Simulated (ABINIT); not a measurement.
ABINIT input for Ti, PBE with JTH PAW datasets:

```
pp_dirpath "./pseudo"
pseudos "Ti.GGA_PBE-JTH.xml"

acell 3*1.0 angstrom
rprim
    4.567369805801     0.000000000000     0.000000000000
   -2.283684902901     3.955458280302     0.000000000000
    0.000000000000     0.000000000000     2.826240000000
ntypat 1
znucl 22
natom 3
typat 1 1 1
xred
    0.000000000000     0.000000000000     0.000000000000
    0.333333333333     0.666666666667     0.500000000000
    0.666666666667     0.333333333333     0.500000000000
tolsym 1e-5
chksymtnons 0
chkprim 0

ecut 20
pawecutdg 40
pawovlp 20
ngkpt 10 10 14
nshiftk 1
shiftk 0 0 0
nband 23
occopt 3
tsmear 0.003
tolvrs 1e-10
nstep 90

nucefg 2
quadmom 0.302
nucfc 1
prtwf 0
prtden 0
prteig 0
prtebands 0
prtgsr 0
```

Geometry: a computed entry of the Materials Project; it was not checked against measured cells. It is Ti in P6/mmm; whether this form has been observed was not checked. Stability against distortions was not tested. The run has no spin polarisation.

Each row changes or adds one setting. The quadmom values are sizes without sign and don't touch the SCF cycle. The limit is 90 steps.  The run is metallic or nearly gapless at this level (smeared occupations).

Question: Which of these changes costs the most SCF steps: diemix = 0.2; diemix = 1.0; iscf = 3; nline = 1; nline = 2; nline = 8; npulayit = 12; npulayit = 3; wfoptalg = 114?

Answer: nline = 1, with 90 steps against 19 and no convergence.

```tsv
setting typed	SCF steps	k-points	converged
as in the input	19	112	yes
diemix = 0.2	28	112	yes
diemix = 1.0	18	112	yes
iscf = 3	23	112	yes
nline = 1	90	112	no
nline = 2	35	112	yes
nline = 8	15	112	yes
npulayit = 12	18	112	yes
npulayit = 3	18	112	yes
wfoptalg = 114	12	112	yes
```
